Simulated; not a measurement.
P:
```
P
1.0
    2.43322     0.00000     0.00000
    0.00000     2.43322     0.00000
    0.00000     0.00000     2.43322
P
1
Direct
  0.00000   0.00000   0.00000
```

Relaxed with r²SCAN.

Problem. List the phonon frequencies at the special points (DFPT on a 5×5×5 q-mesh, Fourier-interpolated; r²SCAN in a plane-wave PAW code).

Solution. In cm⁻¹.

| q | frequencies |
|---|---|
| Γ | 0 0 0 |
| X | 195 195 235 |
| M | 156 156 274 |
| R | 219 219 219 |

Space group Pm-3m (simple cubic). This is a known high-pressure phase of the composition, computed here at zero pressure and temperature. The cell was relaxed with r²SCAN under the symmetry of its start; phonons on a q-mesh show no instability. As this level gives no gap, phonon frequencies hold no LO–TO term and depend on the k-mesh and smearing (Fermi–Dirac, 0.1 eV here).

Potentials: the later of the program's two PAW sets.
